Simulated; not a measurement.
A plane-wave DFT run (scalar-relativistic PAW potentials unless the input names others): input and command.

```yaml
crystal:
  lattice:
    - [0.0, -3.8300411169, 0.0]
    - [0.0, 0.0, -3.8300411169]
    - [11.9901233506, 0.0, 0.0]
  atoms:
    - { symbol: V, position: [0.5, 0.5, 0.2395587811] }
    - { symbol: V, position: [0.5, 0.5, 0.5589917849] }
    - { symbol: V, position: [0.5, 0.5, 0.8784247886] }
    - { symbol: V, position: [1.0, 0.5, 0.0798422793] }
    - { symbol: V, position: [1.0, 0.5, 0.399275283] }
    - { symbol: V, position: [1.0, 0.5, 0.7187082867] }
    - { symbol: V, position: [0.5, 0.0, 0.0798422793] }
    - { symbol: V, position: [0.5, 0.0, 0.399275283] }
    - { symbol: V, position: [0.5, 0.0, 0.7187082867] }
    - { symbol: Pt, position: [1.0, 1.0, 0.2395587811] }
    - { symbol: Pt, position: [1.0, 1.0, 0.5589917849] }
    - { symbol: Pt, position: [1.0, 1.0, 0.8784247886] }
basis:
  ecutwfc: 420
  ecutrho_ratio: 9
kpoints:
  mp_grid: { grid: [12, 12, 4] }
hamiltonian:
  xc: pbe
  pseudopotentials: { kind: paw, source: jth }
scf:
  occupations: { method: gaussian, width: 0.15 }
  convergence: { dr2_threshold: 1.0e-11 }
output:
  forces: true
  eigenvalues: true
  stress: true
```

```bash
dft run input.yaml --threads 2 --pin off --max-ram 5120MiB --backend cpu --events-out ev --progress --plain --runs-dir out
```

Abridged log:
```
Warning: basis.ecutwfc = 420 eV is below the records' recommended 1410 eV, and the density's cutoff is lower with it unless basis.ecutrho_ratio is high enough to keep the records' density cutoff: compare with a run at a higher cutoff
Warning: basis.ecutrho_ratio = 9 (ecutrho = 3780 eV) is below the records' recommended 5640 eV
Warning: <dir> the checks of this V dataset prove no rule for summing its radial tables, as where they were carried onto another mesh than they were made on, and Gregory's rule is taken, under which a leading mesh point left out moves its sums only by what lay on the interval it spanned. ...
Warning: <dir> the checks of this Pt dataset prove no rule for summing its radial tables, as where they were carried onto another mesh than they were made on, and Gregory's rule is taken, under which a leading mesh point left out moves its sums only by what lay on the interval it spanned. ...
Basis set: ecut = 420 eV, 3449 PW (Γ), exchange–correlation on 80×80×250 points (8 copies of the dense FFT grid, shifted against one another)
Bands: 89, of which v1, the nominal top of the filled ones, is band 74 counted from 1 (73 counted from 0)
Symmetry: 8 space group operations
k-points: 84 of 576 (time reversal used)
SCF iter   1: F=—  HF=-56739.723455 eV  |F-HF|=—  |Δ(HF+E_count)|=         —  Δρ=2.79e-1  dr2=3.61e2  ethr=3.10e-3  ⟨swp⟩=4.2  Hψ=31541  notcnv=0
SCF iter   2: F=—  HF=-56716.771550 eV  |F-HF|=—  |Δ(HF+E_count)|=    2.30e1  Δρ=7.73e-2  dr2=3.68e1  ethr=3.10e-3  ⟨swp⟩=4.7  Hψ=20691  notcnv=0  defer=318
SCF iter   3: F=—  HF=-56713.138642 eV  |F-HF|=—  |Δ(HF+E_count)|=    3.63e0  Δρ=3.80e-2  dr2=6.98e0  ethr=3.10e-3  ⟨swp⟩=3.4  Hψ=12668  notcnv=0  defer=309
SCF iter   4: F=—  HF=-56712.449471 eV  |F-HF|=—  |Δ(HF+E_count)|=   6.89e-1  Δρ=1.70e-2  dr2=1.21e0  ethr=3.10e-3  ⟨swp⟩=2.5  Hψ=12013  notcnv=0  defer=317
SCF iter   5: F=—  HF=-56712.458862 eV  |F-HF|=—  |Δ(HF+E_count)|=   9.39e-3  Δρ=4.29e-3  dr2=8.41e-2  ethr=8.24e-4  ⟨swp⟩=2.1  Hψ=11358  notcnv=0  defer=325
SCF iter   6: F=—  HF=-56712.450514 eV  |F-HF|=—  |Δ(HF+E_count)|=   8.35e-3  Δρ=1.67e-3  dr2=1.50e-2  ethr=5.72e-5  ⟨swp⟩=2.0  Hψ=9660  notcnv=0  defer=318
SCF iter   7: F=—  HF=-56712.450348 eV  |F-HF|=—  |Δ(HF+E_count)|=   1.66e-4  Δρ=5.70e-4  dr2=1.15e-3  ethr=1.02e-5  ⟨swp⟩=2.0  Hψ=9299  notcnv=0  defer=318
SCF iter   8: F=—  HF=-56712.450287 eV  |F-HF|=—  |Δ(HF+E_count)|=   6.11e-5  Δρ=1.68e-4  dr2=9.69e-5  ethr=7.79e-7  ⟨swp⟩=2.0  Hψ=9804  notcnv=0  defer=318
   ...
SCF iter  11: F=—  HF=-56712.450245 eV  |F-HF|=—  |Δ(HF+E_count)|=   9.21e-7  Δρ=1.41e-5  dr2=5.99e-7  ethr=1.54e-9  ⟨swp⟩=2.1  Hψ=10530  notcnv=0  defer=317
SCF iter  12: F=—  HF=-56712.450245 eV  |F-HF|=—  |Δ(HF+E_count)|=   6.90e-8  Δρ=4.93e-6  dr2=9.54e-8  ethr=4.07e-10  ⟨swp⟩=2.0  Hψ=9736  notcnv=0  defer=317
SCF iter  13: F=—  HF=-56712.450245 eV  |F-HF|=—  |Δ(HF+E_count)|=   7.09e-9  Δρ=1.12e-6  dr2=4.42e-9  ethr=6.49e-11  ⟨swp⟩=2.0  Hψ=9486  notcnv=0  defer=317
SCF iter  14: F=—  HF=-56712.450245 eV  |F-HF|=—  |Δ(HF+E_count)|=   2.13e-9  Δρ=4.84e-7  dr2=4.43e-10  ethr=3.01e-12  ⟨swp⟩=2.3  Hψ=10526  notcnv=0  defer=317
SCF iter  15: F=—  HF=-56712.450245 eV  |F-HF|=—  |Δ(HF+E_count)|=  5.82e-11  Δρ=2.02e-7  dr2=1.39e-10  ethr=1.00e-12  ⟨swp⟩=2.0  Hψ=9449  notcnv=0  defer=317
SCF iter  16: F=—  HF=-56712.450245 eV  |F-HF|=—  |Δ(HF+E_count)|=  7.28e-12  Δρ=1.17e-7  dr2=4.04e-11  ethr=1.00e-12  ⟨swp⟩=1.0  Hψ=7145  notcnv=0  defer=317
SCF iter  17: F=—  HF=-56712.450245 eV  |F-HF|=—  |Δ(HF+E_count)|=  7.28e-12  Δρ=6.69e-8  dr2=1.39e-11  ethr=1.00e-12  ⟨swp⟩=1.0  Hψ=7148  notcnv=0  defer=317
SCF iter  18: F=-56712.450245 eV  HF=-56712.450245 eV  |F-HF|=7.28e-12  |Δ(HF+E_count)|=  7.28e-12  Δρ=1.52e-8  dr2=7.22e-13  ethr=1.00e-12  ⟨swp⟩=15.6  Hψ=38193  notcnv=0
the search or the solves at the SCF's close seem to have found levels that the self-consistency loop had missed (the run counts 1). By its estimate they hold under 1e-12 electrons; where the run keeps them, the occupations were computed again with them
SCF 1 converged in 18 iterations: F = -56712.450245 eV  dr2 = 7.22e-13
SCF converged after 18 iterations
Free energy (F): -56712.450245 eV
Harris-Foulkes:  -56712.450245 eV  (|F-HF|=7.28e-12)
Internal energy: -56712.219168 eV  (E = F + TS)
E sigma→0 (E₀):  -56712.334706 eV
Entropy (-TS):   -0.231077 eV (-19.256 meV/atom)
Fermi energy:    16.397926 eV
--- Forces (eV/Å), atoms counted from 1 ---
  atom   1  V      0.11957641     0.00000000     0.00000000
  atom   2  V     -0.01284041     0.00000000     0.00000000
  atom   3  V      0.83984237     0.00000000     0.00000000
  atom   4  V     -1.36601492     0.00000000     0.00000000
  atom   5  V     -0.03052569     0.00000000     0.00000000
  atom   6  V     -0.04958010     0.00000000     0.00000000
  atom   7  V     -1.36601492     0.00000000     0.00000000
  atom   8  V     -0.03052569     0.00000000     0.00000000
  atom   9  V     -0.04958010     0.00000000     0.00000000
  atom  10  Pt    -0.04117760     0.00000000     0.00000000
  atom  11  Pt     0.13111734     0.00000000     0.00000000
  atom  12  Pt     1.85572372     0.00000000     0.00000000
--- Stress (GPa, compression-positive) ---
       -5.557316       0.000000       0.000000
        0.000000      -4.627112       0.000000
        0.000000       0.000000      -4.627112
  P = ⅓ Tr σ = -4.9372 GPa (-49.372 kbar)
```

Apart from outputs and empty bands, the input differs from a reference run on usual settings in scf.convergence.dr2_threshold: not typed → 1e-11; basis.ecutrho_ratio: not typed → 9; hamiltonian.pseudopotentials: not typed → {"kind": "paw", "source": "jth"}. The reference, at the same geometry (not necessarily relaxed), gave pressure -5.49 GPa, largest force 1.831 eV/Å, no gap on the mesh. This run converged in 18 SCF iterations (reference: 8) with a total energy on another zero, pressure -4.94 GPa, largest force 1.856 eV/Å, no gap on the mesh. The Hamiltonian differs as well, so the change in the result can't be put down to that alone.

The run took 2.5 min on 2 threads of Arm Neoverse V1, with other jobs on the host, peak memory 1.2 GiB.